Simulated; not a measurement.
This is a known allotrope of Sn, reached from a generated start.

The end point of a relaxation of Sn. Space group I4₁/amd (No. 141), AFLOW prototype A_tI4_141_a (A5, as in Sn). Calculation: r2SCAN (plane waves to 500 eV, PAW, scalar-relativistic).

```cif
data_Sn4
_chemical_formula_sum 'Sn4'
_space_group_name_H-M_alt 'I41/amd :1'
_space_group_IT_number 141
_space_group_name_Hall 'I 4bw 2bw -1bw'
_cell_length_a 5.87864
_cell_length_b 5.87864
_cell_length_c 3.19316
_cell_angle_alpha 90.000
_cell_angle_beta 90.000
_cell_angle_gamma 90.000
loop_
_atom_site_label
_atom_site_type_symbol
_atom_site_symmetry_multiplicity
_atom_site_Wyckoff_symbol
_atom_site_fract_x
_atom_site_fract_y
_atom_site_fract_z
_atom_site_occupancy
Sn1 Sn 4 a 0.00000 0.00000 0.00000 1
```
(The calculation used a cell of 2 atoms; values per cell refer to that cell.)

Volume per atom: 27.59 Å³
Band gap: zero (metallic)
Density of states at the Fermi level: about 0.45 states/eV/atom (0.05 eV Fermi–Dirac broadening, 16×16×16 k-mesh)
Shortest distances: Sn–Sn 3.05 Å
k-mesh: 16×16×16

No spin polarisation in the result.

The run could not lose the symmetry of its start.

It was reached from a disturbed copy of a P6/mmm (No. 191) cell (AFLOW prototype A_hP1_191_a (A_f, as in Sn)), against which it lies -0.01 eV/atom.
